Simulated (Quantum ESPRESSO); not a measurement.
Field gradients of CO2 from the PAW reconstruction of the field gradient on a scalar-relativistic PBE ground state (a modified build of Quantum ESPRESSO, JTH datasets). The input of pw.x:

```
&CONTROL
  calculation = 'scf'
  prefix = 'x'
  pseudo_dir = './pseudo'
  outdir = './out'
  tprnfor = .true.
/
&SYSTEM
  ibrav = 0
  nat = 12
  ntyp = 2
  ecutwfc = 45
  ecutrho = 180
  occupations = 'fixed'
  nbnd = 36
/
&ELECTRONS
  conv_thr = 1e-11
/
ATOMIC_SPECIES
C 12.011 C.GGA_PBE-JTH.UPF
O 15.999 O.GGA_PBE-JTH.UPF
CELL_PARAMETERS angstrom
    4.736704500000     0.000000000000     0.000000000000
    0.000000000000     6.252384600000     0.000000000000
    0.000000000000     0.000000000000     5.792467800000
ATOMIC_POSITIONS crystal
C      0.500000000000     0.860518789700     0.750000000000
C      0.500000000000     0.139481210300     0.250000000000
C      0.000000000000     0.639481210300     0.250000000000
C      0.000000000000     0.360518789700     0.750000000000
O      0.707411335100     0.138993183200     0.140792732900
O      0.292588664900     0.861006816800     0.859207267100
O      0.792588664900     0.361006816800     0.640792732900
O      0.207411335100     0.638993183200     0.359207267100
O      0.207411335100     0.361006816800     0.859207267100
O      0.792588664900     0.638993183200     0.140792732900
O      0.292588664900     0.138993183200     0.359207267100
O      0.707411335100     0.861006816800     0.640792732900
K_POINTS automatic
5 4 4 0 0 0
```
The cell was made here from a computed Materials Project entry: strained by +2 % along the third axis of the standard frame and by -1 % across it, atoms relaxed (PBE without dispersion, pw.x of Quantum ESPRESSO, symmetry kept). The parent is CO2 in Pbcn; whether this form has been observed was not checked. Stability against distortions was not tested.

Vzz is the sum of three terms, each taken along its main axis: the smooth valence density, the ions (nucleus and frozen core) with the augmentation charges of all other spheres, and the all-electron minus smooth density in the atom's own sphere. The split hangs on the datasets.  Cores are frozen. Against all-electron runs on small test molecules, this scheme's |Vzz| missed by +9 % on C, −2 to +6 % on O.

```tsv
site	smooth valence density	ions and other spheres	own sphere	Vzz (a.u.)
C (atoms 1, 2, 3, 4)	-2.136	1.930	___	___
O (atoms 5, 6, 7, 8, 9, 10, …)	-0.536	0.773	___	___
```

**Question.** Fill in the missing entries.

**Answer.** 
- C (atoms 1, 2, 3, 4), own sphere: -0.308
- C (atoms 1, 2, 3, 4), Vzz (a.u.): -0.514
- O (atoms 5, 6, 7, 8, 9, 10, …), own sphere: 0.483
- O (atoms 5, 6, 7, 8, 9, 10, …), Vzz (a.u.): 0.720
